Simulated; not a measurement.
The relaxed structure here is a generated cell of Ir: the first start was made by placing the elements on the sites of a structure type, and the end was not matched to a known phase here, so it may be hypothetical. Known forms of Ir include space group No. 225.

The end point of a relaxation of Ir. Space group I4/mmm (No. 139), AFLOW prototype A_tI4_139_e (as in Si). The numbers are results of r2SCAN (plane waves to 500 eV, PAW, scalar-relativistic), not measurements.

```xyz
2
Lattice="-1.6939 1.6939 3.1725 1.6939 -1.6939 3.1725 1.6939 1.6939 -3.1725" Properties=species:S:1:pos:R:3 pbc="T T T"
Ir     0.0000     0.0000     5.1311
Ir     0.0000     0.0000     1.2139
```

For Ir, the volume per atom comes out as 18.21 Å³ and the density comes out as 17.53 g/cm³. The band gap is zero (metallic) and the density of states at the Fermi level comes out as about 1.1 states/eV/atom (0.05 eV Fermi–Dirac broadening, 19×19×19 k-mesh). The shortest distances comes out as Ir–Ir 2.43 Å and the k-mesh comes out as 19×19×19.

Band energies at high-symmetry points (eV from the Fermi level; labels of this space group; no spin-orbit coupling), from −5 eV up to 1.1 eV:

```tsv
point	energies
Γ	-4.99 -3.99 -3.99 -1.22 -0.85 -0.85 0.04
X	-4.68 -4.36 -3.04 -1.91 -1.79 -1.13 -0.80 0.25 0.38
P	-4.98 -4.46 -4.46 -4.27 -2.05 -2.05 -1.12 -0.82 -0.80
N	-4.64 -4.62 -4.41 -3.84 -1.35 -0.67 -0.43 0.88
M	-4.80 -2.68 -2.68 -2.31 -1.23 -1.23 1.00
S	-4.67 -4.16 -3.48 -0.37 -0.13 0.16 0.33 0.99
S0	-4.67 -4.16 -3.48 -0.37 -0.13 0.16 0.33 0.99
R	-4.95 -3.64 -3.22 -3.19 -2.56 -1.96 -0.27
```

No spin polarisation in the result.

The run could not lose the symmetry of its start: the end is stationary, and may be a saddle point rather than a minimum.
